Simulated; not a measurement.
Consider the following.

Bi₂Se₃:
```
CELL_PARAMETERS angstrom
      2.07451     1.19772     9.82622
     -2.07451     1.19772     9.82622
      0.00000    -2.39544     9.82622
ATOMIC_POSITIONS crystal
  Bi 0.39898 0.39898 0.39898
  Bi 0.60102 0.60102 0.60102
  Se 0.00000 0.00000 0.00000
  Se 0.21512 0.21512 0.21512
  Se 0.78488 0.78488 0.78488
```

This is the r²SCAN+D4-relaxed structure.

### Question
All from the unnamed program at the r²SCAN+D4 level (PAW), unless another level is named. Give the Bader charges.

### Answer
Bi +1.11, Se -0.90 to -0.66 e.

Space group R-3m. Symmetry was held in the r²SCAN+D4 relaxation. Scalar-relativistic: spin–orbit coupling is off unless named, which matters more the heavier the elements.

Potentials: the later of the program's two PAW sets.
